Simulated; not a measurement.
All numbers below come from an electronic-structure code, DFT PBE, scalar-relativistic, plane waves, PAW. Cutoff 420 eV, Γ-centred meshes of about 0.25 Å⁻¹ or finer for metals and 0.3 Å⁻¹ for insulators (2π included), Gaussian smearing. Collinear spin where magnetic atoms keep a moment.

A search for Li2CrF4 relaxed 23 candidates briefly (structure types from databases with the species swapped and random cells on Wyckoff sites, of up to 7 atoms) and refined the best few, then tested the leader with random kicks.

The zero of energy is the elements' standard structures at the same level (F₂ as a molecule); no fitted shifts are applied.

Q: Which structure came out lowest?

A: Space group I4mm (No. 107), tetragonal, a = 3.928 Å, c = 10.714 Å. Li is surrounded by 4 F at 1.96–2.02 Å and 1 F at 2.17 Å; Cr has 4 F at 1.98 Å and 2 F at 2.44–2.47 Å; F on a site of symmetry 4mm is surrounded by 4 Li at 1.96 Å and 1 Cr at 2.47 Å; around F on a second site of symmetry 4mm lie 4 Li at 2.02 Å and 1 Cr at 2.44 Å; F on a site of symmetry 2mm is surrounded by 2 Cr at 1.98 Å and 1 Li at 2.17 Å. It came from a cell built on the sites of a database cell of Li2VF4 (I4/mmm), after a further fall when its atoms were moved at random. Its energy over the elements is −2.571 eV/atom, and it has a gap of 0.20 eV on the mesh, with ferromagnetic moments up to 3.1 μB. Its phonons weren't computed. 1 other screened cell within 0.15 eV/atom of the leader went unrefined. 3 candidates of the short list didn't finish refining.

```cif
data_structure
_symmetry_space_group_name_H-M 'I4mm'
_symmetry_Int_Tables_number 107
_cell_length_a 3.9282
_cell_length_b 3.9282
_cell_length_c 10.7145
_cell_angle_alpha 90.000
_cell_angle_beta 90.000
_cell_angle_gamma 90.000
_cell_volume 165.33
loop_
_atom_site_label
_atom_site_type_symbol
_atom_site_symmetry_multiplicity
_atom_site_Wyckoff_symbol
_atom_site_fract_x
_atom_site_fract_y
_atom_site_fract_z
_atom_site_occupancy
Li1 Li 4 b 0.50000 0.00000 0.27269 1
Cr1 Cr 2 a 0.00000 0.00000 0.00163 1
F1 F 2 a 0.50000 0.50000 0.27099 1
F2 F 2 a 0.00000 0.00000 0.22927 1
F3 F 4 b 0.00000 0.50000 0.47531 1
```

It is the lowest that this search found, not a proven ground state; larger cells weren't tried, and a mixture of other phases may lie lower. Kohn–Sham gaps at this level usually fall short of measured ones. No Hubbard U is applied to the 3d shell of Cr. The magnetic state reached may not be the lowest. Small gaps are read on the mesh alone, and bands can cross between its points. The runs of the search kept here took about 190 CPU minutes on Arm Neoverse V2, a shared host. Some structure types and database cells were kept out of the candidates from the start, so a known form may be missing.
